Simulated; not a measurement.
Input file for the program:

Input:
```yaml
crystal:
  lattice:
    - [2.8370679489, 0.0, 0.0]
    - [0.0, 2.8370679489, 0.0]
    - [0.0, 0.0, 2.8370679489]
  atoms:
    - { symbol: Mn, position: [0.0, 0.0, 0.0] }
    - { symbol: V, position: [0.5, 0.5, 0.5] }
kpoints:
  mp_grid: { grid: [14, 14, 14] }
  band_path:
    path:
      - [[0.0, 0.0, 0.0], [0.0, 0.5, 0.0], [0.5, 0.5, 0.0], [0.0, 0.0, 0.0], [0.5, 0.5, 0.5], [0.0, 0.5, 0.0]]  # Γ-X-M-Γ-R-X
      - [[0.5, 0.5, 0.5], [0.5, 0.5, 0.0]]  # R-M
    npoints: 18
basis: { xc_grid: 2 }
hamiltonian:
  xc: pbesol
  pseudopotentials: { kind: paw }
scf:
  n_extra_bands: 8
  convergence: { dr2_threshold: 0.0000000001 }
  occupations: { method: gaussian, width: 0.1 }
checkpoint: { write: metal.run }
output:
  forces: true
  stress: true
  eigenvalues: true
  cutoff_correction: 700 eV
  dos:
    e_range: [-15.0, 12.0]
    de: 0.05
    nscf_kmesh: { grid: [22, 22, 22] }
    projected: { site_lists: { cell: [Mn, V] } }
```

Output (shortened):

```
Pseudopotential: Mn, paw, valence charge 15
Pseudopotential: V, paw, valence charge 13
Functional definition: PBEsol
Crystal: 2 atoms, lattice volume = 22.835 Å³
Basis set: ecut = 420 eV, 461 PW (Γ), exchange–correlation on 40×40×40 points (8 copies of the dense FFT grid, shifted against one another)
Bands: 22, of which v1, the nominal top of the filled ones, is band 14 counted from 1 (13 counted from 0)
Symmetry: 48 space group operations
Space group: Pm-3m (ITA 221), of the structure as read, at distance tolerance 2.8e-5 Å
k-points: 120 of 2744
SCF iter   1: F=—  HF=-6754.698110 eV  |F-HF|=—  |Δ(HF+E_count)|=         —  Δρ=1.54e-2  dr2=3.23e-2  ethr=1.77e-3  ⟨swp⟩=4.5  Hψ=9522  notcnv=0
preconditioner: auto → none
SCF iter   2: F=—  HF=-6754.691442 eV  |F-HF|=—  |Δ(HF+E_count)|=   6.67e-3  Δρ=7.50e-3  dr2=1.00e-2  ethr=1.15e-4  ⟨swp⟩=2.0  Hψ=4254  notcnv=0  defer=249
SCF iter   3: F=—  HF=-6754.689308 eV  |F-HF|=—  |Δ(HF+E_count)|=   2.13e-3  Δρ=2.33e-3  dr2=1.38e-3  ethr=3.57e-5  ⟨swp⟩=2.0  Hψ=3331  notcnv=0  defer=249
SCF iter   4: F=—  HF=-6754.689231 eV  |F-HF|=—  |Δ(HF+E_count)|=   7.73e-5  Δρ=4.76e-4  dr2=5.09e-5  ethr=4.92e-6  ⟨swp⟩=1.0  Hψ=2352  notcnv=0  defer=249
SCF iter   5: F=—  HF=-6754.689263 eV  |F-HF|=—  |Δ(HF+E_count)|=   3.18e-5  Δρ=2.00e-5  dr2=3.35e-8  ethr=1.82e-7  ⟨swp⟩=1.1  Hψ=2386  notcnv=0  defer=249
SCF iter   6: F=—  HF=-6754.689266 eV  |F-HF|=—  |Δ(HF+E_count)|=   3.06e-6  Δρ=6.98e-6  dr2=6.90e-9  ethr=1.20e-10  ⟨swp⟩=2.0  Hψ=3961  notcnv=0  defer=249
SCF iter   7: F=-6754.689266 eV  HF=-6754.689266 eV  |F-HF|=2.64e-11  |Δ(HF+E_count)|=   1.39e-9  Δρ=3.87e-7  dr2=2.87e-11  ethr=1.00e-12  ⟨swp⟩=6.3  Hψ=11836  notcnv=0
SCF 1 converged in 7 iterations: F = -6754.689266 eV  dr2 = 2.87e-11
NSCF: frozen V_eff on 110 k-points
NSCF: frozen V_eff on 364 k-points
SCF converged after 7 iterations
Free energy (F): -6754.689266 eV
Harris-Foulkes:  -6754.689266 eV  (|F-HF|=2.64e-11)
Internal energy: -6754.686383 eV  (E = F + TS)
E sigma→0 (E₀):  -6754.687824 eV
Entropy (-TS):   -0.002882 eV (-1.441 meV/atom)
Estimated correction to a cutoff of 700 eV: -0.003471 eV
Fermi energy:    19.625302 eV
--- Per-component energies (eV) ---
  E_band       = -279.761354
  E_kinetic    = 648.160489
  E_local      = -2415.431334  (includes V_loc(G=0)·N_el)
  E_nonlocal   = 192.169915
  E_hartree    = 1049.468559
  E_xc         = -246.111119
  E_vxc        = -314.965498  (∫ρ·V_xc dr)
  E_paw        = -2352.602866  (= ΣΔE_a)
  E_vpaw       = -488.632188  (= ΣTr[D̂ρ^β])
  E_aug_tail   = 0.000283  (compensation charges beyond the density's cutoff)
  E_ewald      = -3630.659639
  E_core_change = 0.319329  (= ΣΔE_core)
  E_smearing   = -0.002882  (= −TS)
  E_closure    = 0.000000  (closes the sum)
  Σ components = -6754.689266   (vs F -6754.689266, Δ=0.00e0)
  [band-id]    e_kinetic+e_local+e_nonlocal+2·e_hartree+e_vxc+e_vpaw+e_augmentation_tail = -279.761216   (vs E_band -279.761354, Δ=1.38e-4)
--- Forces (eV/Å), atoms counted from 1 ---
  atom   1  Mn     0.00000000     0.00000000     0.00000000
  atom   2  V      0.00000000     0.00000000     0.00000000
  max |Σ_I F_I| component: 0.0 eV/Å
--- Stress (GPa, compression-positive) ---
        0.017818       0.000000       0.000000
        0.000000       0.017818       0.000000
        0.000000       0.000000       0.017818
  P = ⅓ Tr σ = 0.0178 GPa (0.178 kbar)
--- Band table (eV; the first three rows and the last of 120) ---
  k-point 0: bands = ["-59.2356", "-44.3704", "-28.0823", "-28.0823", "-28.0823", "-18.1741", "-18.1741", "-18.1741", "11.7484", "15.2498", "15.2498", "18.7294", "18.7294", "18.7294", "20.9077", "20.9077", "22.4974", "22.4974", "22.4974", "30.3133", "30.3133", "30.3133"]
  k-point 1: bands = ["-59.2350", "-44.3691", "-28.0872", "-28.0815", "-28.0815", "-18.1900", "-18.1737", "-18.1737", "11.8631", "15.3090", "15.3176", "18.7229", "18.7229", "18.7653", "20.8262", "20.9390", "22.3369", "22.3369", "22.4523", "29.7794", "30.5841", "30.5841"]
  k-point 2: bands = ["-59.2334", "-44.3655", "-28.1009", "-28.0792", "-28.0792", "-18.2342", "-18.1727", "-18.1727", "12.1998", "15.4846", "15.5060", "18.7088", "18.7088", "18.8707", "20.5873", "21.0280", "21.9209", "21.9209", "22.3210", "28.5231", "31.3298", "31.3298"]
  k-point 119: bands = ["-59.2039", "-44.2783", "-28.1669", "-28.1669", "-28.1669", "-18.4219", "-18.4219", "-18.4219", "17.3316", "17.3316", "17.3316", "17.3492", "17.3492", "17.3492", "20.5224", "20.5224", "22.2396", "22.2396", "29.9010", "29.9010", "29.9010", "30.4971"]
```

Cost: roughly 14 core-seconds on shared cores.

The workflow started from an entry of the Crystallography Open Database (COD). Whether it is the stable phase at ambient conditions was not checked. The PBEsol relaxation kept the symmetry of its start; of distortions, only those at the zone centre were tested. No spin polarisation was allowed.

Potentials: the later of the program's two PAW sets.

The program is a plane-wave DFT code.
